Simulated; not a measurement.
Data:

Al3Ni2:
```yaml
crystal:
  lattice:
    - [4.04297, 0.00000, 0.00000]
    - [-2.02148, 3.50131, 0.00000]
    - [0.00000, 0.00000, 4.90565]
  atoms:
    - { symbol: Al, position: [0.00000, 0.00000, 0.00000] }
    - { symbol: Al, position: [0.33333, 0.66667, 0.64761] }
    - { symbol: Al, position: [0.66667, 0.33333, 0.35239] }
    - { symbol: Ni, position: [0.33333, 0.66667, 0.14657] }
    - { symbol: Ni, position: [0.66667, 0.33333, 0.85343] }
```

This is the PBE-relaxed structure.

Problem. All from the unnamed program at the PBE level (PAW), unless another level is named. Give the formation energy from the elements (no fitted shifts).

Solution. -0.61 eV/atom.

Problem. Give the density of states at the Fermi level.

Solution. 0.27 states/eV per atom (mean over ±0.08 eV).

Space group P-3m1 (La2O3 or Ni2Al3 type). The first step of the workflow began from a Materials Project structure, measured or hypothetical; the Crystallography Open Database copy checked does not list it. Whether it is the stable phase at ambient conditions was not checked. The cell keeps a stress of up to 0.2 GPa. The cell was relaxed with PBE under the symmetry of its start; whether a distortion lowers the energy is not shown. No spin polarisation was allowed. The references are the lowest solids computed at this level, not always the standard phases.

Potentials: the later of the program's two PAW sets.
